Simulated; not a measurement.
TiO₂ in space group Pnma (No. 62; Ti on 4c, O on 4c, O on 4c), the unnamed program at the LDA level (PAW). The conduction-band minimum lies at Γ, with 1 equivalent valley. Second derivatives d²E/dk² of the lowest band at one valley (eV·Å²), along Cartesian directions:

```csv
direction,d²E/dk²
[100],4.017
[010],6.884
[001],0.6529
[110],5.450
[101],2.335
[011],3.771
```

### Question
Find the principal effective masses, the density-of-states mass and the conductivity mass.

### Answer
Off-diagonal terms follow from H_xy = H[110] − (H_xx + H_yy)/2, and m*/mₑ = 7.620 eV·Å² over each eigenvalue: 1.1, 1.9, 12. One valley's DOS mass (m₁m₂m₃)^(1/3) = 2.9, conductivity mass 3/(Σ 1/mᵢ) = 2.0 mₑ.

### Question
What effective density of states Nc follows at 300 K for parabolic valleys?

### Answer
Nc = 2.509e19 × 1 × (2.9)^(3/2) ≈ 1.2e20 cm⁻³.

### Question
With the computed static dielectric constant 12.5 (mean of the diagonal), estimate a hydrogenic donor's binding energy and radius.

### Answer
E = 13.606 eV × 2.0/12.5² ≈ 170 meV; a = 0.529 Å × ε/m* ≈ 3.3 Å. Semilocal masses tend to be too small when the gap is underestimated.

The workflow started from a Materials Project entry (that database holds measured and hypothetical structures alike); the Crystallography Open Database files this formula in space group No. 62, but the cells were not matched. It is not the phase usual at ambient conditions (space group No. 61, 136, 141). The LDA relaxation kept the symmetry of its start; its stability against distortions is not shown here. No spin polarisation was allowed.

Potentials: the later of the program's two PAW sets.
